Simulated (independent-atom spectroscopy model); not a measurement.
## X-ray reflectivity of CeO₂ / SiC

Simulated: specular X-ray reflectivity by Parratt recursion with Névot-Croce roughness and Henke factors; no beam divergence or background; θ is the grazing angle of incidence, not 2θ. Photon energy 10000 eV; layers from the top.

```
layer  density (g/cm³)  thickness (nm)  roughness of its top (nm)
 CeO₂              6.8            4.34                       0.15
  SiC             3.21       substrate                        0.5
```

(θ (°), log₁₀ R): (0.100, -0.03), (0.150, -0.06), (0.200, -0.11), (0.250, -0.62), (0.300, -0.89), (0.350, -1.11), (0.400, -1.32), (0.450, -1.52), (0.500, -1.73), (0.550, -1.95), (0.600, -2.18), (0.650, -2.42), (0.700, -2.69), (0.750, -2.96), (0.800, -3.24), (0.850, -3.45), (0.900, -3.55), (0.950, -3.56), (1.000, -3.52), (1.050, -3.50), (1.100, -3.49), (1.150, -3.51), (1.200, -3.55), (1.250, -3.61), (1.300, -3.69), (1.350, -3.79), (1.400, -3.91), (1.450, -4.04), (1.500, -4.17), (1.550, -4.30), (1.600, -4.42), (1.650, -4.50), (1.700, -4.55), (1.750, -4.57), (1.800, -4.57), (1.850, -4.58), (1.900, -4.59), (1.950, -4.61), (2.000, -4.64), (2.050, -4.68), (2.100, -4.74), (2.150, -4.80), (2.200, -4.86), (2.250, -4.94), (2.300, -5.01), (2.350, -5.07), (2.400, -5.13), (2.450, -5.18), (2.500, -5.22), (2.550, -5.25)

The reflectivity stays below one half from 0.25° on. Away from its ends the grid shows 1 minimum deeper than 0.02 in log₁₀ R, and log₁₀ R is -5.3 at 2.55°.
